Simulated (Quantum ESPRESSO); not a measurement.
Field gradients of LiBH4 from a PBE PAW density (pw.x of a modified build of Quantum ESPRESSO, JTH datasets) with the all-electron reconstruction of Petrilli and co-workers. The input of pw.x:

```
&CONTROL
  calculation = 'scf'
  prefix = 'x'
  pseudo_dir = './pseudo'
  outdir = './out'
  tprnfor = .true.
/
&SYSTEM
  ibrav = 0
  nat = 12
  ntyp = 3
  ecutwfc = 60
  ecutrho = 240
  occupations = 'fixed'
  nbnd = 14
/
&ELECTRONS
  conv_thr = 1e-11
/
ATOMIC_SPECIES
Li 6.940 Li.GGA_PBE-JTH.UPF
B 10.810 B.GGA_PBE-JTH.UPF
H 1.008 H.GGA_PBE-JTH.UPF
CELL_PARAMETERS angstrom
    4.179999918672     0.000000000000     0.000000000000
   -2.089999959336     3.619986117387     0.000000000000
    0.000000000000     0.000000000000     6.709920000000
ATOMIC_POSITIONS crystal
Li     0.333333000000     0.666667000000     0.005880000000
Li     0.666666333333     0.333333666667     0.505880000000
B      0.333333000000     0.666667000000     0.557790000000
B      0.666666333333     0.333333666667     0.057790000000
H      0.333333000000     0.666667000000     0.370348677063
H      0.666666333333     0.333333666667     0.870348677063
H      0.174674166667     0.349349333333     0.618330000000
H      0.825325166667     0.174674833333     0.118330000000
H      0.650650666667     0.825325833333     0.618330000000
H      0.825325166667     0.650651333333     0.118330000000
H      0.174674166667     0.825325833333     0.618330000000
H      0.349348666667     0.174674833333     0.118330000000
K_POINTS automatic
6 6 4 0 0 0
```
The cell was made here from a computed Materials Project entry: H5 and its equivalents moved by 0.04 Å along (0.00, 0.00, -1.00), space group kept. The parent is LiBH4 in P6₃mc; whether this form has been observed was not checked. Stability against distortions was not tested.

Vzz is the sum of three terms, each taken along its main axis: the smooth valence density, the ions (nucleus and frozen core) with the augmentation charges of all other spheres, and the all-electron minus smooth density in the atom's own sphere. The split hangs on the datasets.  Cores are frozen. Against all-electron runs on small test molecules, this scheme's |Vzz| missed by −3 to +1 % on H.

| site | smooth valence density | ions and other spheres | own sphere | Vzz (a.u.) |
|---|---|---|---|---|
| H1 (atoms 5, 6) | -0.342 | 0.502 | [?] | [?] |
| H2 (atoms 7, 8, 9, 10, 11, 12) | -0.315 | 0.494 | [?] | [?] |

Task: What belongs in the gaps?

Result: 
- H1 (atoms 5, 6), own sphere: -0.001
- H1 (atoms 5, 6), Vzz (a.u.): 0.160
- H2 (atoms 7, 8, 9, 10, 11, 12), own sphere: -0.001
- H2 (atoms 7, 8, 9, 10, 11, 12), Vzz (a.u.): 0.179
